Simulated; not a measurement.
HgSe (zinc blende)

```
CELL_PARAMETERS angstrom
      0.00000     3.09174     3.09174
      3.09174     0.00000     3.09174
      3.09174     3.09174     0.00000
ATOMIC_POSITIONS crystal
  Se 0.25000 0.25000 0.25000
  Hg 0.00000 0.00000 0.00000
```

In this cell atom 2 (Hg, nearest neighbour Se at 2.678 Å; its periodic images, 4.4 Å or more away, move with it) is moved by u·(1.000, 0.000, 0.000) + v·(0.000, 1.000, 0.000); the rest is frozen.

Level of theory: r2SCAN (plane waves to 500 eV, PAW, scalar-relativistic). k mesh 8×8×8 (Γ-centred), Fermi-Dirac smearing 0.05 eV. Points where atoms come too close for the PAW data are left out (x in tables, blank in figures). With partly filled bands, energies and forces of such displacements shift with the k mesh and the smearing. Fu and Fv are the components of the force on the atom. At this level the bands of HgSe touch or barely overlap. HgSe was relaxed with its symmetry unable to fall. Spin-orbit coupling is left out, though Hg is heavy.

```csv
Fv (eV/Å),u = -0.880,u = -0.587,u = -0.293,u = 0.000,u = 0.293,u = 0.587,u = 0.880
v = -0.880,x,[?],3.23,2.36,3.23,[?],x
v = -0.587,[?],4.89,2.32,1.50,2.32,4.89,[?]
v = -0.293,4.46,2.69,1.29,0.76,1.29,2.69,4.46
v = 0.000,0.00,0.00,0.00,0.00,0.00,0.00,0.00
v = 0.293,-4.46,-2.69,-1.29,-0.76,-1.29,-2.69,-4.46
v = 0.587,[?],-4.89,-2.32,-1.50,-2.32,-4.89,[?]
v = 0.880,x,[?],-3.23,-2.36,-3.23,[?],x
```

**Question.** Complete the blanks.

**Answer.** 
- v = -0.880, u = -0.587: 6.07
- v = -0.880, u = 0.587: 6.07
- v = -0.587, u = -0.880: 8.68
- v = -0.587, u = 0.880: 8.68
- v = 0.587, u = -0.880: -8.68
- v = 0.587, u = 0.880: -8.68
- v = 0.880, u = -0.587: -6.07
- v = 0.880, u = 0.587: -6.07

(A displaced cell: forces are minus the slopes of the energy, force constants its curvatures, and phonons follow from these.)
